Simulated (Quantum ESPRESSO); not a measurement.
Field gradients of BaSr$_{3}$O$_{4}$ from PBE PAW (JTH datasets; density from pw.x of a modified build of Quantum ESPRESSO, gradients reconstructed from it by a script). The input of pw.x:

```
&CONTROL
  calculation = 'scf'
  prefix = 'x'
  pseudo_dir = './pseudo'
  outdir = './out'
  tprnfor = .true.
/
&SYSTEM
  ibrav = 0
  nat = 8
  ntyp = 3
  ecutwfc = 45
  ecutrho = 180
  occupations = 'fixed'
  nbnd = 36
/
&ELECTRONS
  conv_thr = 1e-11
/
ATOMIC_SPECIES
Ba 137.327 Ba.GGA_PBE-JTH.UPF
Sr 87.620 Sr.GGA_PBE-JTH.UPF
O 15.999 O.GGA_PBE-JTH.UPF
CELL_PARAMETERS angstrom
    5.327700000000     0.000000000000     0.000000000000
    0.000000000000     5.327700000000     0.000000000000
    0.000000000000     0.000000000000     5.327700000000
ATOMIC_POSITIONS crystal
Ba     0.500000000000     0.500000000000     0.500000000000
Sr     0.500000000000     0.000000000000     0.000000000000
Sr     0.000000000000     0.500000000000     0.000000000000
Sr     0.000000000000     0.000000000000     0.500000000000
O      0.000000000000     0.500000000000     0.500000000000
O      0.500000000000     0.000000000000     0.500000000000
O      0.500000000000     0.500000000000     0.000000000000
O      0.000000000000     0.000000000000     0.000000000000
K_POINTS automatic
4 4 4 0 0 0
```
The cell comes from the Materials Project (a computed structure). It is BaSr3O4 in Pm-3m; whether this form has been observed was not checked. Stability against distortions was not tested.

Vzz is the sum of three terms, each taken along its main axis: the smooth valence density, the ions (nucleus and frozen core) with the augmentation charges of all other spheres, and the all-electron minus smooth density in the atom's own sphere. The split hangs on the datasets.  Cores are frozen. Against all-electron runs on small test molecules, this scheme's |Vzz| missed by −2 to +6 % on O.

| site | smooth valence density | ions and other spheres | own sphere | Vzz (a.u.) |
|---|---|---|---|---|
| O1 (atoms 5, 6, 7) | -0.131 | 0.062 | … | … |

Problem. Complete the blanks.

Solution. 
- O1 (atoms 5, 6, 7), own sphere: -0.252
- O1 (atoms 5, 6, 7), Vzz (a.u.): -0.321
